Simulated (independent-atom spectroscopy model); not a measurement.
Simulated ion backscattering from a thin film (Rutherford cross sections with L'Ecuyer screening, mean atomic weights, no energy loss or resonances); ideal resolution, and atoms about as light as the ion give no peak. Conditions: 1.5 MeV ⁴He ions, scattering angle 120°.

**Question.** Which composition gives this spectrum?

| energy (keV) | relative intensity |
| --- | --- |
| 1110 | 6.5 |
| 1351 | 12.9 |
| 1411 | 100.0 |

In this model the signal per atom, relative to the largest, is 0.0646 for the peak at 1110, 0.388 for the peak at 1351, 1.00 for the peak at 1411.

A. Ca₂InAu
B. CaIn₂Au
C. Ca₃InAu₃
D. CaInAu

**Answer.** C. Assignments: 1110 Ca, 1351 In, 1411 Au. Intensity over signal per atom gives Ca 6.5/0.0646 ≈ 100, In 12.9/0.388 ≈ 33, Au 100.0/1.00 ≈ 100, in the ratio 3 : 1 : 3.
